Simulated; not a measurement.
Cu3Te: distorted cells

Method: DFT PBEsol, scalar-relativistic, plane waves, PAW.

Cutoff 420 eV; k points 10×10×10 on the computed 4-atom cell (Γ-centred); Gaussian smearing, width 0.10 eV; no spin polarisation.

Reference cell:

```
Cu Te
1.0
     3.94666    0.00000    0.00000
     0.00000    3.94666    0.00000
     0.00000    0.00000    3.94666
Cu Te
3 1
Direct
  0.00000 0.50000 0.50000
  0.50000 0.00000 0.50000
  0.50000 0.50000 0.00000
  0.00000 0.00000 0.00000
```

Each variant moves atoms of this cell by the vectors given, if any (Å), and then applies a symmetric strain (tensor components, Cartesian axes). The reference cell isn't relaxed at this level. Energies are per atom at zero smearing, counted from the lowest variant. Pressure is positive in compression.

1. strain (xx yy zz yz xz xy, %) 1.15 0.23 -0.47 0.00 0.00 -2.00; moves: Cu1 (0.006, 0.098, 0.000); Cu2 (0.007, 0.041, 0.000); Cu3 (-0.011, 0.027, 0.000); Te4 (-0.002, -0.166, 0.000)
2. strain (xx yy zz yz xz xy, %) 2.40 2.40 2.40 0.00 0.00 0.00
3. no strain; moves: Cu1 (0.000, 0.000, 0.225)
4. strain (xx yy zz yz xz xy, %) -3.25 -3.25 -3.25 0.00 0.00 0.00

| result | ΔE (meV/atom) | P (GPa) | largest force (eV/Å) |
| --- | --- | --- | --- |
| A | 56.6 | -10.34 | 0.00 |
| B | 14.0 | -4.19 | 0.52 |
| C | 0.0 | 6.37 | 0.00 |
| D | 29.4 | -4.38 | 0.84 |

(1) Which variant gave which result?

Answers

(1) A is 2, B is 3, C is 4, D is 1. The pressure falls as the cell grows: from the smallest volume to the largest the variants are 4, 3, 1, 2.

Run times: 4 timed runs behind this (PBEsol single point; inputs of 4 atoms) needed 3.9 to 68 s of wall time each, on one thread (processor not recorded). The program was a development build.
